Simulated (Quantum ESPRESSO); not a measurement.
```xyz
9
Lattice="0.0000 5.4258 5.4258 5.4258 0.0000 5.4258 5.4258 5.4258 0.0000" Properties=species:S:1:pos:R:3 pbc="T T T"
Rb     8.1388     8.1388     8.1388
Rb     2.7129     2.7129     2.7129
Te     0.0000     0.0000     0.0000
Br     5.4258     8.1383     5.4258
Br     5.4258     2.7134     5.4258
Br     2.7134     5.4258     5.4258
Br     8.1383     5.4258     5.4258
Br     5.4258     5.4258     8.1383
Br     5.4258     5.4258     2.7134
```
Geometry: a computed entry of the Materials Project; it was not checked against measured cells. It is Rb2TeBr6 in Fm-3m; whether this form has been observed was not checked. Stability against distortions was not tested. Forces on the atoms reach 0.13 eV/Å at this level.

A lattice sum over point charges, one formal value an element (Rb +1, Te +4, Br -1), with no Sternheimer factor, costs far less than a self-consistent run. Taken along the main axis of each site's self-consistent tensor, it gives:

```csv
site,"V along that axis, point charges (a.u.)"
"Br (atoms 4, 5, 6, 7, 8, 9)",0.040
```

Task: How do the values of a PBE PAW density (pw.x of a modified build of Quantum ESPRESSO, JTH datasets) with the all-electron reconstruction of Petrilli and co-workers compare?

Result: 
```tsv
site	Vzz, PAW (a.u.)	PAW over point charges
Br	3.709	93
```
  Cores are frozen. Against all-electron runs on small test molecules, this scheme's |Vzz| missed by −5 % on Br.
